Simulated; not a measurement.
Input file for the unnamed code:

Unnamed-code input:
```yaml
crystal:
  lattice:
    - [0.0, 6.7097544581, 11.8741498388]
    - [2.8173169381, 0.0, 11.8741498388]
    - [2.8173169381, 6.7097544581, 0.0]
  atoms:
    - { symbol: Rb, position: [0.8204056408, 0.8204056408, 0.1795943592] }
    - { symbol: Rb, position: [0.1795943592, 0.1795943592, 0.8204056408] }
    - { symbol: Rb, position: [0.4295943592, 0.4295943592, 0.0704056408] }
    - { symbol: Rb, position: [0.0704056408, 0.0704056408, 0.4295943592] }
    - { symbol: Nb, position: [0.25, 0.25, 0.25] }
    - { symbol: Nb, position: [0.0, 0.0, 0.0] }
    - { symbol: Cu, position: [0.75, 0.75, 0.75] }
    - { symbol: Cu, position: [0.5, 0.5, 0.5] }
    - { symbol: Se, position: [0.7045453555, 0.4101096734, 0.0901229344] }
    - { symbol: Se, position: [0.4101096734, 0.7045453555, 0.7952220367] }
    - { symbol: Se, position: [0.7952220367, 0.0901229344, 0.4101096734] }
    - { symbol: Se, position: [0.0901229344, 0.7952220367, 0.7045453555] }
    - { symbol: Se, position: [0.5454546445, 0.8398903266, 0.1598770656] }
    - { symbol: Se, position: [0.8398903266, 0.5454546445, 0.4547779633] }
    - { symbol: Se, position: [0.4547779633, 0.1598770656, 0.8398903266] }
    - { symbol: Se, position: [0.1598770656, 0.4547779633, 0.5454546445] }
kpoints:
  mp_grid: { grid: [6, 6, 6] }
basis: { xc_grid: 2 }
hamiltonian:
  xc: lda
  pseudopotentials: { kind: paw }
scf:
  occupations: { method: gaussian, width: 0.01 }
relax:
  f_tol: 0.002
  max_steps: 60
  cell: { stress_tol: 0.008 }
output: { eigenvalues: true }
```

Output (shortened):

```
Relaxation: its limit of steps is 60 (relax.max_steps)
basis.fft_grid_basis auto: the FFT boxes are laid along the combinations [[1, -1, -1], [0, 1, 0], [0, 0, 1]] of the cell's own vectors, 5.635, 12.204 and 7.277 …
Pseudopotentials: kind: paw
Pseudopotential: Rb, paw, valence charge 9
Pseudopotential: Nb, paw, valence charge 13
Pseudopotential: Cu, paw, valence charge 19
Pseudopotential: Se, paw, valence charge 16
Functional definition: SPW92
Crystal: 16 atoms, lattice volume = 448.926 Å³
Basis set: ecut = 420 eV, 8789 PW (Γ), FFT grids on a1−a2−a3, a2, a3, exchange–correlation on 80×180×100 points (8 copies of the dense FFT grid, shifted against one another)
Bands: 137, of which v1, the nominal top of the filled ones, is band 114 counted from 1 (113 counted from 0)
Symmetry: 8 space group operations
Space group: Fddd (ITA 70), of the structure as read, at distance tolerance 7.7e-5 Å
k-points: 46 of 216
PAW frozen core: Rb, regenerated for the run's functional, and the local potential with it
PAW frozen core: Nb, regenerated for the run's functional, and the local potential with it
PAW frozen core: Cu, regenerated for the run's functional, and the local potential with it
PAW frozen core: Se, regenerated for the run's functional, and the local potential with it
Initial wavefunctions: pseudopotential atomic-orbital guess
Eigensolver: davidson
Functional: x = slater, c = lda
all-band conjugate gradients solve this SCF's bands
SCF 1 converged in 10 iterations: F = -77760.628869 eV  dr2 = 3.72e-9
relax step   1: F+E_penalty+E_count = -77760.62886865 eV  Δ(F+E_penalty+E_count) = +0.000e0 eV  max|allowed force component| = 4.999e-3 eV/Å  Δτ_max = 0.0000 Å  P = -0.010 GPa  Ω = 448.926 Å³  (10 SCF iters, dr2 threshold 1.00e-7 eV, accepted)
density extrapolation: transplant  |δρ|_rms = 3.037e-2 e/Å³  SAD shift = 2.470e-3 e/Å³
Crystal: 16 atoms, lattice volume = 448.773 Å³
Basis set: ecut = 420 eV, 8781 PW (Γ), FFT grids on a1−a2−a3, a2, a3, exchange–correlation on 80×180×100 points (8 copies of the dense FFT grid, shifted against one another)
Initial density: handed on by an earlier stage of this run
Initial wavefunctions: those handed on with the density
SCF 2 converged in 7 iterations: F = -77760.628985 eV  dr2 = 2.96e-9
relax step   2: F+E_penalty+E_count = -77760.62898509 eV  Δ(F+E_penalty+E_count) = -1.164e-4 eV  max|allowed force component| = 2.084e-3 eV/Å  Δτ_max = 0.0020 Å  P = -0.008 GPa  Ω = 448.773 Å³  energy of the carried Pulay correction = +2.080e-5 eV  (7 SCF …
density extrapolation: transplant  |δρ|_rms = 3.038e-2 e/Å³  SAD shift = 4.353e-3 e/Å³
Crystal: 16 atoms, lattice volume = 448.576 Å³
Basis set: ecut = 420 eV, 8757 PW (Γ), FFT grids on a1−a2−a3, a2, a3, exchange–correlation on 80×180×100 points (8 copies of the dense FFT grid, shifted against one another)
SCF 3 converged in 8 iterations: F = -77760.629041 eV  dr2 = 7.66e-11
relax step   3: F+E_penalty+E_count = -77760.62904106 eV  Δ(F+E_penalty+E_count) = -5.598e-5 eV  max|allowed force component| = 1.092e-3 eV/Å  Δτ_max = 0.0025 Å  P = +0.005 GPa  Ω = 448.576 Å³  energy of the carried Pulay correction = +4.754e-5 eV  (8 SCF …
Crystal: 16 atoms, lattice volume = 448.576 Å³
Initial wavefunctions: pseudopotential atomic-orbital guess (no wavefunctions were taken with the density)
SCF 4 converged in 7 iterations: F = -77760.628997 eV  dr2 = 2.11e-12
relax step   4: F+E_penalty+E_count = -77760.62899683 eV  Δ(F+E_penalty+E_count) = +4.424e-5 eV  max|allowed force component| = 1.093e-3 eV/Å  Δτ_max = 0.0000 Å  P = +0.005 GPa  Ω = 448.576 Å³  stress off target by 6.39e-3 GPa  SCF on the basis re-selected at …
SCF converged after 7 iterations
Free energy (F): -77760.628997 eV
Harris-Foulkes:  -77760.628997 eV  (|F-HF|=2.91e-11)
Internal energy: -77760.628997 eV  (E = F + TS)
E sigma→0 (E₀):  -77760.628997 eV
Fermi energy:    7.342194 eV
--- Per-component energies (eV) ---
  E_band       = -4912.955605
  E_kinetic    = 3126.090779
  E_local      = -41979.762964  (includes V_loc(G=0)·N_el)
  E_nonlocal   = -2963.012534
  E_hartree    = 19240.758373
  E_xc         = -1876.360401
  E_vxc        = -1995.378314  (∫ρ·V_xc dr)
  E_paw        = -33829.640497  (= ΣΔE_a)
  E_vpaw       = 417.594965  (= ΣTr[D̂ρ^β])
  E_aug_tail   = -0.004375  (compensation charges beyond the density's cutoff)
  E_ewald      = -19499.272021
  E_core_change = 20.574644  (= ΣΔE_core)
  E_smearing   =  0.000000  (= −TS)
  E_closure    = 0.000000  (closes the sum)
  Σ components = -77760.628997   (vs F -77760.628997, Δ=0.00e0)
--- Forces (eV/Å), atoms counted from 1 ---
  atom   1  Rb     0.00000000     0.00000000    -0.00045653
  atom   2  Rb     0.00000000     0.00000000     0.00045653
  atom   3  Rb     0.00000000     0.00000000     0.00045653
  atom   4  Rb     0.00000000     0.00000000    -0.00045653
  atom   5  Nb     0.00000000     0.00000000     0.00000000
  atom   6  Nb     0.00000000     0.00000000     0.00000000
  atom   7  Cu     0.00000000     0.00000000     0.00000000
  atom   8  Cu     0.00000000     0.00000000     0.00000000
  atom   9  Se     0.00109291    -0.00066005     0.00087237
  atom  10  Se    -0.00109291     0.00066005     0.00087237
  atom  11  Se     0.00109291     0.00066005    -0.00087237
  atom  12  Se    -0.00109291    -0.00066005    -0.00087237
  atom  13  Se    -0.00109291     0.00066005    -0.00087237
  atom  14  Se     0.00109291    -0.00066005    -0.00087237
  atom  15  Se    -0.00109291    -0.00066005     0.00087237
  atom  16  Se     0.00109291     0.00066005     0.00087237
  max |Σ_I F_I| component: 2.60e-18 eV/Å
--- Stress (GPa, compression-positive) ---
        0.006393       0.000000       0.000000
        0.000000       0.003566       0.000000
        0.000000       0.000000       0.005463
  P = ⅓ Tr σ = 0.0051 GPa (0.051 kbar)
  The stress holds the Pulay correction. Without it, at fixed plane waves, as pw.x and ABINIT print it: P = -0.0166 GPa
  The stress includes an estimate of the error left by incomplete SCF convergence (largest component 0.0000 GPa).
--- Band table (eV; the first three rows and the last of 46) ---
  k-point 0: bands = ["-104.5552", "-104.5552", "-62.4422", "-62.4422", "-62.3634", "-62.3634", "-62.3402", "-62.3402", "-48.1271", "-48.1271", "-40.2983", "-40.2983", "-40.2982", "-40.2982", "-40.2981", "-40.2979", "-40.2963", "-40.2962", "-40.2865", …
  k-point 1: bands = ["-104.5552", "-104.5552", "-62.4422", "-62.4422", "-62.3634", "-62.3634", "-62.3402", "-62.3402", "-48.1271", "-48.1271", "-40.2983", "-40.2983", "-40.2982", "-40.2982", "-40.2981", "-40.2980", "-40.2962", "-40.2961", "-40.2865", …
  k-point 2: bands = ["-104.5552", "-104.5552", "-62.4422", "-62.4422", "-62.3634", "-62.3634", "-62.3402", "-62.3402", "-48.1271", "-48.1271", "-40.2983", "-40.2983", "-40.2983", "-40.2982", "-40.2982", "-40.2982", "-40.2960", "-40.2960", "-40.2865", …
  k-point 45: bands = ["-104.5552", "-104.5552", "-62.4422", "-62.4422", "-62.3634", "-62.3634", "-62.3402", "-62.3402", "-48.1271", "-48.1271", "-40.2983", "-40.2983", "-40.2982", "-40.2982", "-40.2980", "-40.2980", "-40.2962", "-40.2962", "-40.2865", …
  band table: 137 of 137 bands, residual norms ≤ 1.0e-3 eV
--- Relaxed structure (3 steps of the walk, 3 accepted, 1 SCFs on fresh bases) ---
  F+E_penalty+E_count = -77760.62899683 eV   max|allowed force component| = 1.093e-3 eV/Å   (the final SCF, on the basis selected at the relaxed cell)
to start a new deck from the relaxed geometry:
  cell:  # Å, volume = 448.5760 Å³
    - [0.0, 6.698692280946874, 11.881251380507983]
    - [2.818083145873896, 0.0, 11.881251380507983]
    - [2.818083145873896, 6.698692280946874, 0.0]
  atoms:
    - { symbol: Rb, position: [0.8205970316581876, 0.8205970316581876, 0.17940296834181235] }
    - { symbol: Rb, position: [0.17940296834181224, 0.17940296834181224, 0.8205970316581878] }
    - { symbol: Rb, position: [0.42940296834181224, 0.42940296834181224, 0.07059703165818776] }
    - { symbol: Rb, position: [0.07059703165818774, 0.07059703165818774, 0.42940296834181224] }
    - { symbol: Nb, position: [0.24999999999999997, 0.24999999999999997, 0.25] }
    - { symbol: Nb, position: [0.0, 0.0, 0.0] }
    - { symbol: Cu, position: [0.7499999999999998, 0.75, 0.7500000000000001] }
    - { symbol: Cu, position: [0.49999999999999994, 0.49999999999999994, 0.5] }
    - { symbol: Se, position: [0.7044338611670894, 0.4102107617559533, 0.09012454993953045] }
    - { symbol: Se, position: [0.41021076175595317, 0.7044338611670895, 0.7952308271374271] }
    - { symbol: Se, position: [0.7952308271374269, 0.09012454993953029, 0.4102107617559535] }
    - { symbol: Se, position: [0.09012454993953017, 0.7952308271374269, 0.7044338611670896] }
    - { symbol: Se, position: [0.5455661388329107, 0.8397892382440464, 0.15987545006046944] }
    - { symbol: Se, position: [0.8397892382440464, 0.5455661388329107, 0.45476917286257323] }
    - { symbol: Se, position: [0.45476917286257335, 0.15987545006046955, 0.8397892382440465] }
    - { symbol: Se, position: [0.1598754500604695, 0.4547691728625734, 0.5455661388329106] }
```

Cost: very roughly 19 core-minutes on shared cores.

The workflow started from a Materials Project entry (that database holds measured and hypothetical structures alike); the Crystallography Open Database files this formula in space group No. 70, but the cells were not matched. Its standing as an ambient phase is unchecked. Symmetry was held in the LDA relaxation; whether a distortion lowers the energy is not shown. The run is not spin-polarised. Spin–orbit coupling is left out wherever it is not named.

Potentials: the later of the program's two PAW sets.

The unnamed code is a plane-wave DFT program.
